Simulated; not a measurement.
# zincblende-structured AcSe

Method: r²SCAN, scalar-relativistic; no spin polarisation; PAW, 600 eV, Γ-centred 8×8×8 mesh, 0.05 eV Gaussian smearing. The datasets are the program's generated set soft_2.

```xyz
2
Lattice="0.0000 3.5102 3.5102 3.5102 0.0000 3.5102 3.5102 3.5102 0.0000" Properties=species:S:1:pos:R:3 pbc="T T T"
Ac    0.0000    0.0000    0.0000
Se    1.7551    1.7551    1.7551
```

The cell came from substitution into a structure type; whether the compound takes it is for experiment to say.

The run above is the reference. The same cell was run again with other input settings; several of them aren't fit for production, so the rows show the settings' effect and aren't properties of the material.

```tsv
keys changed	outcome	ΔE (meV/atom)	P (GPa)	gap on the mesh (eV)	cell moment (μB)	largest force component (eV/Å)	SCF iterations	rough core-seconds	new warnings
none (reference)	converged	0.0	0.0	metal	–	0.000	–	–	–
hamiltonian.pseudopotentials: {"kind": "nc", "accuracy": "standard"}; accuracy: "high"; basis.ecutrho_ratio: 5 → 9	converged	–	-0.6	metal	–	0.000	12	40	cutoff below recommended; pbe made norm conserving files
hamiltonian.xc: "r2scan" → "revpbe"; kpoints.mp_grid.grid: [8, 8, 8] → [4, 4, 4]	converged	–	0.7	metal	–	0.000	11	4	–
scf.occupations.method: "gaussian" → "cold"; scf.occupations.width: 0.05 → 0.001	converged	-0.1	0.0	metal	–	0.000	16	28	–
scf.initial_density.chi_scale: 0.1	converged	0.0	0.0	metal	–	0.000	9	17	–
```

These changes also left energy (to 0.1 meV/atom), pressure, gap, moment and forces as in the reference: scf.eigensolver.kind: "davidson"; scf.initial_density.chi_scale: 0.1.

ΔE is the energy with the smearing extrapolated to zero. It is left out where the change alters the Hamiltonian or the spin treatment. The varied runs start from atomic densities (corrected by the program's trained start where that serves), with the default search for lower states unless a row changes it.

Q: What happens with these changes: basis.ecutwfc: 600 → "200 eV"?

A: outcome converged, ΔE (meV/atom) 41052.1, P (GPa) 2.0, gap on the mesh (eV) metal, largest force component (eV/Å) 0.000, SCF iterations 9, rough core-seconds 4, new warnings cutoff below recommended.

Q: What happens with these changes: hamiltonian.dispersion: "d3bjatm"?

A: outcome converged, P (GPa) -1.0, gap on the mesh (eV) metal, largest force component (eV/Å) 0.000, SCF iterations 9, rough core-seconds 21.

Changing scf.initial_density.chi_scale only steers the path to self-consistency, so the energy stays within 0.5 meV/atom.

Other pseudopotential files need their own cutoff; where it is too low, pressure and moments show the cutoff and not the files.

The pair part of a dispersion correction pulls inward (a three-body part mostly pushes out), and in metals and ionic crystals with large ions it often overbinds.

1 further run (cut off, refused for memory, with changed atoms or starts, or in doubt) is left out.

Of the reference: No spin–orbit coupling, a notable omission for heavy elements. The cell is a metal with an odd number of electrons, and spin polarisation wasn't tried.

Hardware used for the timed runs behind this: 2 threads of Arm Neoverse V2. The hosts were shared, and the program was a development build.
